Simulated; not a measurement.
Each is relaxed and computed with PBEsol (plane waves, PAW). Which is the only metal?
A. LaC, rock salt
B. B4C, R-3m (B on 18h, B on 18h, C on 6c, C on 3b)
C. MgS, rock salt
D. BeS, rock salt

A, LaC, rock salt. LaC: metal; BeS: gap 0.94 eV (indirect); MgS: gap 2.73 eV (indirect); B4C: gap 1.46 eV (indirect). Typed or built starts, not in the databases checked: LaC, rock salt; BeS, rock salt. Standing as an ambient phase not checked: B4C, R-3m (B on 18h, B on 18h, C on 6c, C on 3b). Unstable at this level: LaC, rock salt; BeS, rock salt. All cells were relaxed under the symmetry of their starts (and spin orders); stability against distortions was not tested throughout. Spin–orbit coupling is left out wherever it is not named.

Potentials: the earlier of the program's two PAW sets. The files were generated under PBE; for other functionals the program regenerates the frozen cores, and for LDA and PBEsol the local potential too.
